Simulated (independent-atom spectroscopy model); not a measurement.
# Angle-resolved photoemission from 3 nm Ni on SiO₂

Calculated: angle-resolved photoelectron peak ratio of a uniform film on a substrate, with effective attenuation lengths from TPP-2M inelastic mean free paths (nominal band gaps) corrected for elastic scattering by the single-scattering albedo, Dirac-Hartree-Slater cross sections, magic-angle geometry in the dipole approximation. Angles are from the surface normal. Film Ni (8.25 g/cm³) on SiO₂ (2.2 g/cm³), photon energy 5414.7 eV, peaks Ni 2s (film) and Si 1s (substrate).

Attenuation lengths: 4.65 nm for the film peak in the film, 3.86 nm for the substrate peak in the film and 8.08 nm in the substrate.

The ratio is R = R∞·[1 − exp(−d/(L_f cos θ))]/exp(−d/(L_s cos θ)), with L_f and L_s the first two lengths and R∞ = 1.451 the ratio of the bulk signals, which holds the third.

| emission angle (°) | film/substrate ratio |
| --- | --- |
| 0 | 1.50 |
| 10 | 1.54 |
| 20 | 1.65 |
| 30 | 1.87 |
| 40 | 2.28 |
| 45 | 2.61 |
| 50 | 3.08 |
| 55 | 3.80 |
